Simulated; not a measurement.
Ti in space group P6/mmm (No. 191; Ti on 1a, Ti on 2d), a = 4.5682 Å, b = 4.5682 Å, c = 2.8243 Å, α = 90.00°, β = 90.00°, γ = 120.00°.

Relaxed with r²SCAN.

Task: Decompose the optical modes at the zone centre into irreducible representations, and say which are infrared and Raman allowed.

Result: Point group 6/mmm: Γ_opt = A2u + B1g + E1u + E2g. Infrared: A2u, E1u. Raman: E2g.

Task: Assign frequencies (DFPT, DFT-r²SCAN with PAW potentials).

Result: B1g 149, E1u 161, E2g 186, A2u 234 cm⁻¹.

Subscripts of B labels follow the axes of the standard setting.

This is a known high-pressure phase of the composition, computed here at zero pressure and temperature. The r²SCAN relaxation kept the symmetry of its start; of distortions, only those at the zone centre were tested. No spin polarisation was allowed. As this level gives no gap, phonon frequencies hold no LO–TO term and depend on the k-mesh and smearing (Fermi–Dirac, 0.1 eV here). Axis ratios of metals converge slowly with the k-mesh, so a and c are less sure than the volume.

Potentials: the later of the program's two PAW sets.
